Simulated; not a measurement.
# Which starts lead to the lowest B₆As cell?

Level of theory: DFT PBE, scalar-relativistic, plane waves, PAW. No spin polarisation. Energies are free energies per atom, good to about 0.1 eV/atom between metallic cells, end volumes are rough, and groups of ends are read at 0.1 Å.

The candidates are structure types from databases with the species swapped, cells proposed by chemical analogy and random cells on Wyckoff sites, with guessed sizes.

```csv
#,made from,sites,V start (Å³/atom)
1,proposed by analogy (Pm-3m),B 6f; As 1a,9.8
2,Zn6Mo cell (Fm-3m),B 24d; As 4a,10.5
3,CeB6 cell (Pm-3m),B 6e; As 1b,9.2
4,random sites (P6/mmm),"B 3g, 2c, 1a; As 1b",11.8
5,random sites (P3m1),"B 3d, 3d; As 1a",9.9
6,random sites (P2/m),"B 4o, 2n; As 1f",10.6
7,proposed by analogy (R-3m),"B 18h, 18h; As 6c",9.3
8,LiC6 cell (P6/mmm),B 6k; As 1a,8.1
9,random sites (P-6m2),B 6m; As 1a,10.5
10,random sites (P-6m2),B 6l; As 1a,10.0
11,random sites (P3m1),"B 3d, 3d; As 1b",10.8
12,TeF6 cell (R-3),B 18f; As 3a,9.7
13,RhF6 cell (Im-3m),B 12e; As 2a,13.4
14,proposed by analogy (Cm),"B 4b, 2a, 2a, 4b, 4b, 4b, 2a, 2a; As 2a, 2a",9.3
15,random sites (Immm),"B 2b, 8m, 2d; As 2a",10.4
16,random sites (P-6m2),B 6l; As 1b,10.7
17,proposed by analogy (P-3m1),"B 6i, 6i; As 2d",10.8
18,random sites (P-3m1),"B 3f, 1a, 2d; As 1b",11.2
19,random sites (Fm-3m),B 24d; As 4b,11.3
20,SiB6 cell (Pm-3m),B 6f; As 1a,11.5
21,random sites (R-3m),"B 9e, 3b, 6c; As 3a",9.6
```

Task: Rank the ends, and say which starts fall together.

Result: The lowest end has space group R-3m (No. 166) and 9.3 Å³/atom; only candidate 7 reaches it. The lowest start before relaxing, candidate 7, is that one.

| # | E start (eV/atom) | E end (eV/atom) | end group | V end (Å³/atom) | finished | same end as |
| --- | --- | --- | --- | --- | --- | --- |
| 7 | 0.08 | 0.00 | R-3m | 9.3 | yes | - |
| 14 | 0.59 | 0.18 | Cm | 9.3 | yes | - |
| 17 | 0.63 | 0.53 | P-3m1 | 10.8 | yes | - |
| 1 | 0.74 | 0.73 | Pm-3m | 10.3 | yes | - |
| 20 | 0.82 | 0.73 | Pm-3m | 10.3 | yes | 1 |
| 3 | 0.81 | 0.73 | Pm-3m | 10.3 | yes | 1 |
| 5 | 2.02 | 0.76 | P3m1 | 12.0 | yes | - |
| 11 | 3.03 | 0.85 | P3m1 | 9.8 | yes | - |
| 12 | 5.04 | 0.86 | Fm-3m | 10.8 | yes | - |
| 9 | 3.31 | 0.90 | P6/mmm | 11.2 | yes | - |
| 16 | 3.26 | 0.91 | P6/mmm | 11.1 | yes | 9 |
| 8 | 2.29 | 0.93 | P6/mmm | 11.1 | yes | 9 |
| 21 | 2.23 | 1.07 | R-3m | 9.5 | stopped early | - |
| 6 | 3.32 | 1.26 | P2/m | 17.8 | yes | - |
| 10 | 7.08 | 1.44 | P6/mmm | 15.2 | yes | - |
| 18 | 1.74 | 1.49 | P6/mmm | 14.2 | yes | - |
| 15 | 2.35 | 1.52 | Immm | 9.5 | yes | - |
| 2 | 2.21 | 2.03 | Fm-3m | 8.4 | yes | - |
| 19 | 2.33 | 2.03 | Fm-3m | 8.4 | yes | 2 |
| 4 | 2.46 | 2.13 | P6/mmm | 8.7 | yes | - |
| 13 | 4.53 | 2.20 | Im-3m | 13.3 | yes | - |

Energies count from the lowest end; groups are read at 0.1 Å. Cells stopped early, at the step cap or the time limit, are upper bounds. Ends are matched loosely, so a merged end can be a slightly distorted copy, and ends listed apart can be strained forms of one structure.

The runs shown took about 12 CPU minutes on Intel(R) Xeon(R) Processor @ 2.70GHz, a shared host. Some types were kept out of the candidates beforehand, so the set may lack a known form.
